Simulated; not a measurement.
BeS:
Space group P6₃mc (No. 186); a = 3.4118 Å, b = 3.4118 Å, c = 5.6249 Å, α = 90.00°, β = 90.00°, γ = 120.00°

```csv
atom,site,symmetry,x,y,z
Be,2b,3m.,0.6667,0.3333,0.4995
S,2b,3m.,0.6667,0.3333,0.1255
```

Relaxed at zero pressure with plane-wave PAW PBEsol.

Task: The volume is lowered by 3 % and shape and atoms relax at that volume. What pressure results, and how do the axes share the change?

Result: 3.1 GPa; a -1.0 %, b -1.0 %, c -0.9 %; the energy rises by 4 meV/atom.

Task: The gap sampled on the k-mesh is 3.44 eV before. And after?

Result: 3.31 eV.

Task: Give the new structure.

Result: 
Space group P6₃mc (No. 186); a = 3.3762 Å, b = 3.3762 Å, c = 5.5716 Å, α = 90.00°, β = 90.00°, γ = 120.00°

```json
[
 {"atom": "Be", "site": "2b", "symmetry": "3m.", "x": "0.6667", "y": "0.3333", "z": "0.4993"},
 {"atom": "S", "site": "2b", "symmetry": "3m.", "x": "0.6667", "y": "0.3333", "z": "0.1257"}
]
```

The phase is kept; no other phase was compared at this pressure.

Space group P6_3mc (wurtzite). The start of the workflow was typed in or built on a structure type; neither database checked (COD, Materials Project) lists it. COD files the formula under space group No. 216, so this cell is another polymorph or a model. Whether it is the stable phase at ambient conditions was not checked. The PBEsol relaxation kept the symmetry of its start; phonons on a q-mesh show no instability.

Potentials: the later of the program's two PAW sets.
